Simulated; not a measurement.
A starting guess for Ge:

```yaml
crystal:
  lattice:
    - [0.00000, 2.83000, 2.83000]
    - [2.83000, 0.00000, 2.83000]
    - [2.83000, 2.83000, 0.00000]
  atoms:
    - { symbol: Ge, position: [0.50000, 0.50000, 0.50000] }
    - { symbol: Ge, position: [0.75000, 0.75000, 0.75000] }
```

Question: What pressure does plane-wave PAW PBE find here?

Answer: 3.6 GPa.

Question: Cell and atoms are relaxed under the start's symmetry. What changes?

Answer: The volume grows by 5.5 % and the energy changes by -13 meV/atom; space group Fd-3m. Structure at the end of this first relaxation, on a coarse k-mesh:
```yaml
crystal:
  lattice:
    - [0.00000, 2.88099, 2.88099]
    - [2.88099, 0.00000, 2.88099]
    - [2.88099, 2.88099, 0.00000]
  atoms:
    - { symbol: Ge, position: [0.50000, 0.50000, 0.50000] }
    - { symbol: Ge, position: [0.75000, 0.75000, 0.75000] }
```

Symmetry was held in the PBE relaxation.

Potentials: the earlier of the program's two PAW sets.
